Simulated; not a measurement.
A run. Input:

Input:
```yaml
crystal:
  lattice:
    - [2.9859903729, 0.0, 0.0]
    - [-1.4929951864, 2.5859435184, 0.0]
    - [0.0, 0.0, 38.0]
  periodic: [true, true, false]
  atoms:
    - { symbol: Cl, position: [0.0, 0.0, 0.4208133109] }
    - { symbol: Mo, position: [0.6666666667, 0.3333333333, 0.4696153454] }
    - { symbol: C, position: [0.0, 0.0, 0.5] }
    - { symbol: Mo, position: [0.3333333333, 0.6666666667, 0.5303846546] }
    - { symbol: Cl, position: [0.0, 0.0, 0.5791866891] }
kpoints:
  mp_grid: { grid: [24, 24, 1] }
hamiltonian:
  xc: r2scan
  dispersion: d4
  pseudopotentials: { kind: paw }
scf:
  occupations: { method: gaussian, width: 0.05 }
relax:
  f_tol: 0.005
  max_steps: 150
output:
  eigenvalues: true
  stress: true
  write_potential: true
  volumetric_format: []
```

Output (shortened):

```
WARN output.stress: scf.convergence.dr2_threshold = 2.5e-8 eV (the default of a walk held to its f_tol) is looser than the 5e-10 eV advised for a printed …
Relaxation: its limit of steps is 150 (relax.max_steps)
Pseudopotentials: kind: paw
Pseudopotential: Cl, paw, valence charge 7
Pseudopotential: Mo, paw, valence charge 14
Pseudopotential: C, paw, valence charge 4
Functional definition: r2SCAN
Crystal: 5 atoms, lattice volume = 293.421 Å³
Basis set: ecut = 500 eV, 7591 PW (Γ), exchange–correlation on 96×96×1152 points (64 copies of the dense FFT grid, shifted against one another)
Bands: 28, of which v1, the nominal top of the filled ones, is band 23 counted from 1 (22 counted from 0)
Symmetry: 12 space group operations
Space group: P-3m1 (ITA 164), of the structure as read, at distance tolerance 6.6e-5 Å
k-points: 61 of 576
PAW frozen core: Cl, regenerated for the run's functional
PAW frozen core: Mo, regenerated for the run's functional
PAW frozen core: C, regenerated for the run's functional
Initial wavefunctions: pseudopotential atomic-orbital guess
Eigensolver: davidson
Functional: x = r2scan, c = r2scan; τ floored in thin density (d = 2e-4 eV/Å³)
all-band conjugate gradients solve this SCF's bands
SCF 1 converged in 7 iterations: F = -12356.261363 eV  dr2 = 1.48e-7
relax step   1: F+E_penalty+E_count = -12356.26136279 eV  Δ(F+E_penalty+E_count) = +0.000e0 eV  max|allowed force component| = 9.983e-1 eV/Å  Δτ_max = 0.0000 Å  (7 SCF iters, dr2 threshold 6.25e-7 eV, accepted)
density extrapolation: transplant  |δρ|_rms = 2.572e-2 e/Å³  SAD shift = 6.194e-2 e/Å³
Crystal: 5 atoms, lattice volume = 293.421 Å³
Initial density: handed on by an earlier stage of this run
Initial wavefunctions: those handed on with the density
SCF 2 converged in 6 iterations: F = -12356.330748 eV  dr2 = 2.58e-6
relax step   2: F+E_penalty+E_count = -12356.33074797 eV  Δ(F+E_penalty+E_count) = -6.939e-2 eV  max|allowed force component| = 3.041e-1 eV/Å  Δτ_max = 0.1025 Å  (6 SCF iters, dr2 threshold 6.23e-5 eV, accepted)
density extrapolation: transplant  |δρ|_rms = 2.578e-2 e/Å³  SAD shift = 1.215e-2 e/Å³
Crystal: 5 atoms, lattice volume = 293.421 Å³
SCF 3 converged in 5 iterations: F = -12356.339938 eV  dr2 = 5.63e-6
relax step   3: F+E_penalty+E_count = -12356.33993765 eV  Δ(F+E_penalty+E_count) = -9.190e-3 eV  max|allowed force component| = 1.109e-1 eV/Å  Δτ_max = 0.0291 Å  (5 SCF iters, dr2 threshold 5.78e-6 eV, accepted)
density extrapolation: transplant  |δρ|_rms = 2.579e-2 e/Å³  SAD shift = 3.343e-3 e/Å³
Crystal: 5 atoms, lattice volume = 293.421 Å³
SCF 4 converged in 5 iterations: F = -12356.340552 eV  dr2 = 1.02e-6
relax step   4: F+E_penalty+E_count = -12356.34055225 eV  Δ(F+E_penalty+E_count) = -6.146e-4 eV  max|allowed force component| = 2.452e-2 eV/Å  Δτ_max = 0.0047 Å  (5 SCF iters, dr2 threshold 1.14e-6 eV, accepted)
density extrapolation: transplant  |δρ|_rms = 2.578e-2 e/Å³  SAD shift = 7.011e-4 e/Å³
Crystal: 5 atoms, lattice volume = 293.421 Å³
SCF 5 converged in 5 iterations: F = -12356.340574 eV  dr2 = 3.25e-8
relax step   5: F+E_penalty+E_count = -12356.34057368 eV  Δ(F+E_penalty+E_count) = -2.142e-5 eV  max|allowed force component| = 9.954e-4 eV/Å  Δτ_max = 0.0008 Å  (5 SCF iters, dr2 threshold 3.76e-8 eV, accepted)
Crystal: 5 atoms, lattice volume = 293.421 Å³
SCF 6 converged in 3 iterations: F = -12356.340574 eV  dr2 = 8.42e-10
relax step   6: F+E_penalty+E_count = -12356.34057369 eV  Δ(F+E_penalty+E_count) = -1.926e-8 eV  max|allowed force component| = 9.613e-4 eV/Å  Δτ_max = 0.0000 Å  (3 SCF iters, accepted)
Crystal: 5 atoms, lattice volume = 293.421 Å³
SCF 7 converged in 2 iterations: F = -12356.340574 eV  dr2 = 2.95e-9
WARN: The output density's exchange-correlation potential varies sharply where the density is thin …
SCF converged after 2 iterations
Stability not checked: this state was not tested for a lower state beside it, because too few of the mixer's solves of this state at the end of the SCF gave a …
Free energy (F): -12356.340574 eV
Harris-Foulkes:  -12356.340574 eV  (|F-HF|=1.70e-9)
Internal energy: -12356.339412 eV  (E = F + TS)
E sigma→0 (E₀):  -12356.339993 eV
Entropy (-TS):   -0.001162 eV (-0.232 meV/atom)
Fermi energy:    -4.423155 eV
--- Per-component energies (eV) ---
  E_band       = -1122.161176
  E_kinetic    = 1303.039210
  E_local      = -180711.308077  (includes V_loc(G=0)·N_el)
  E_nonlocal   = 369.453144
  E_hartree    = 89501.529356
  E_xc         = -616.221705
  E_vxc        = -851.540919  (∫ρ·V_xc dr)
  E_paw        = -7868.159181  (= ΣΔE_a)
  E_vpaw       = -285.846939  (= ΣTr[D̂ρ^β])
  E_aug_tail   = 0.000069  (compensation charges beyond the density's cutoff)
  E_vtau       = 50.980642  (kinetic-family band-sum trace: ∫τ·v_τ [+ j·A + Jᵃ·Aᵃ] dr)
  E_ewald      = 85666.679147
  E_disp       = -0.611381  (pairwise vdW)
  E_core_change = -0.739995  (= ΣΔE_core)
  E_smearing   = -0.001162  (= −TS)
  E_closure    =  0.000000  (closes the sum)
  Σ components = -12356.340574   (vs F -12356.340574, Δ=0.00e0)
--- Forces (eV/Å), atoms counted from 1 ---
  atom   1  Cl     0.00000000     0.00000000     0.00002030
  atom   2  Mo     0.00000000     0.00000000    -0.00095779
  atom   3  C      0.00000000     0.00000000     0.00000000
  atom   4  Mo     0.00000000     0.00000000     0.00095779
  atom   5  Cl     0.00000000     0.00000000    -0.00002030
  max |Σ_I F_I| component: 4.63e-18 eV/Å
--- 2D stress c σ (N/m, compression-positive) ---
       14.753052       0.000000       0.000000
        0.000000      14.753052       0.000000
        0.000000       0.000000       0.000000
  P = ½ c Tr σ = 14.7531 N/m
  The stress holds the Pulay correction. Without it, at fixed plane waves: P = 14.7080 N/m
  The stress includes an estimate of the error left by incomplete SCF convergence (largest component -0.0007 N/m …
--- Band table (eV; the first three rows and the last of 61) ---
  k-point 0: bands = ["-68.4129", "-68.3371", "-42.1972", "-41.6660", "-41.4072", "-41.4072", "-41.3568", "-41.3568", "-23.4063", "-23.3306", "-18.3332", "-13.1723", "-11.0551", "-9.9838", "-9.8978", "-9.8978", "-7.9649", "-7.9649", "-7.4591", "-7.3988", …
  k-point 1: bands = ["-68.4111", "-68.3358", "-42.1936", "-41.6666", "-41.4197", "-41.4114", "-41.3686", "-41.3584", "-23.3834", "-23.3100", "-18.3145", "-13.1278", "-11.0671", "-9.9882", "-9.9386", "-9.8802", "-8.0446", "-7.9652", "-7.6172", "-7.4477", …
  k-point 2: bands = ["-68.4057", "-68.3320", "-42.1831", "-41.6693", "-41.4554", "-41.4233", "-41.4028", "-41.3634", "-23.3158", "-23.2489", "-18.2606", "-12.9986", "-11.1006", "-10.0851", "-9.9718", "-9.8322", "-8.2758", "-7.9732", "-7.9209", "-7.5733", …
  k-point 60: bands = ["-68.2710", "-68.2710", "-42.0176", "-41.9731", "-41.9731", "-41.8267", "-41.6611", "-41.6611", "-21.6118", "-21.6013", "-17.3442", "-12.1405", "-12.1405", "-11.3926", "-11.3926", "-10.8571", "-10.5731", "-10.2601", "-10.2601", …
  band table: 28 of 28 bands, residual norms ≤ 1.0e-3 eV
--- Relaxed structure (6 steps of the walk, 6 accepted, 0 SCFs on fresh bases) ---
  F+E_penalty+E_count = -12356.34057369 eV   max|allowed force component| = 9.613e-4 eV/Å
  cell:  # Å, volume = 293.4209 Å³
    - [2.9859903729074078, -2.8867459512617073e-11, 0.0]
    - [-1.4929951864287039, 2.585943518408018, 0.0]
    - [0.0, 0.0, 38.0]
  atoms:
    - { symbol: Cl, position: [-2.4620838128239115e-18, -4.924167625581864e-19, 0.4190023491089715] }
    - { symbol: Mo, position: [0.6666666666666667, 0.33333333333333326, 0.46810076103086834] }
    - { symbol: C, position: [0.0, 0.0, 0.5] }
    - { symbol: Mo, position: [0.3333333333333333, 0.6666666666666666, 0.5318992389691317] }
    - { symbol: Cl, position: [2.462083812823911e-18, 4.924167625581868e-19, 0.5809976508910287] }
```

Cost: roughly 6 core-minutes on shared cores.

This run is a variant of the relaxed cell: strain -4 % along x, -4 % along y, atoms relaxed.

The layer was typed in or built on a layer type; whether it exists free-standing was not checked. The strained cell keeps its size and symmetry. The run is without spin polarisation, and no magnetic order was tried, so a magnetic state could lie lower.

Potentials: the later of the program's two PAW sets.

The program is a plane-wave DFT code.
